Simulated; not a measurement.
# B2SbP3 and its competing phases

All numbers below come from an electronic-structure code, DFT PBE, scalar-relativistic, plane waves, PAW. All cells share a 420 eV cutoff and Γ-centred k meshes spaced at most about 0.3 Å⁻¹ (about 0.25 or finer for metals, 2π included). No spin polarisation.

The zero of energy is the elements' standard structures at the same level; no fitted shifts are applied. The references include black phosphorus.

All energies are static (0 K, no zero-point motion). These runs have no spin–orbit coupling, which can matter for Sb. The reference form of P is held partly by dispersion forces, which this level lacks.

The competitors are the elements and 3 reference phases of this chemical system (from databases or known types: B6P, BP, SbP), relaxed at the same level; other known phases may be missing.

The candidate was reached from: In3SbTe2 type (P-3m1).

```
CELL_PARAMETERS angstrom
3.16003 0.00000 0.00000
-1.58002 2.73667 0.00000
0.00000 0.00000 10.07128
ATOMIC_POSITIONS crystal
B 0.33333 0.66667 0.65472
B 0.66667 0.33333 0.34528
Sb 0.00000 0.00000 0.00000
P 0.00000 0.00000 0.50000
P 0.33333 0.66667 0.26664
P 0.66667 0.33333 0.73336
```

The lowest competing mixture at this composition:

```json
{"phase": "Sb", "space group": "-", "source": "element", "share of atoms": "0.1667", "ΔE_f (eV/atom)": "-0.0015"}
{"phase": "P", "space group": "-", "source": "element", "share of atoms": "0.1667", "ΔE_f (eV/atom)": "-0.0005"}
{"phase": "BP", "space group": "F-43m (No. 216)", "source": "Materials Project", "share of atoms": "0.6667", "ΔE_f (eV/atom)": "-0.429"}
```

The lowest database cells of Sb (-0.0015) and P (-0.0005) lie slightly below the reference, hence the non-zero entries.

Question: What are the hull's energy here, the candidate's formation energy and its margin?

Answer: The hull lies at -0.286 eV/atom, the weighted sum of the last column. The candidate has 0.409 eV/atom, which is 0.69 eV/atom above it (0.70 eV/atom from unrounded values). The candidate matches no cell in the subsets of the Crystallography Open Database and the Materials Project at hand. The margin is far too high for a likely synthesis.
